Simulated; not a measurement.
The relaxed structure here is a generated cell of C: the first start was made by placing the elements on the sites of a structure type, and the end was not matched to a known phase here, so it may be hypothetical. Known forms of C include space group No. 194, 227.

A relaxed structure of C. These are PBE (plane waves to 420 eV, PAW, scalar-relativistic) values and carry that method's errors.

```xyz
12
Lattice="2.3455 1.3541 4.7724 -2.3455 1.3541 4.7724 0.0000 -2.7083 4.7724" Properties=species:S:1:pos:R:3 pbc="T T T"
C      0.7636    -0.4408    12.4983
C      0.0000     0.8817    12.4983
C     -0.7636    -0.4408    12.4983
C     -0.7636     0.4408     1.8190
C      0.0000    -0.8817     1.8190
C      0.7636     0.4408     1.8190
C     -1.2047     0.6955     4.4130
C      0.0000    -1.3910     4.4130
C      1.2047     0.6955     4.4130
C      1.2047    -0.6955     9.9043
C      0.0000     1.3910     9.9043
C     -1.2047    -0.6955     9.9043
```

Problem. Find the space group and the Wyckoff positions (tolerance 0.01 Å).

Solution. Space group R-3m, hexagonal axes (No. 166); a = b = 4.6909 Å, c = 14.3173 Å, α = β = 90.00°, γ = 120.00°

```csv
atom,site,symmetry,x,y,z
C,18h,.m,0.2170,0.1085,0.1270
C,18h,.m,0.3243,0.1621,0.0251
```

Problem. Give the shortest distances between elements (the closest pairs, up to four, under 3.6 Å).

Solution. C–C 1.48 Å.

- Volume per atom = 7.58 Å³

No spin polarisation in the result.

The run could not lose the symmetry of its start: the end is stationary, and may be a saddle point rather than a minimum.
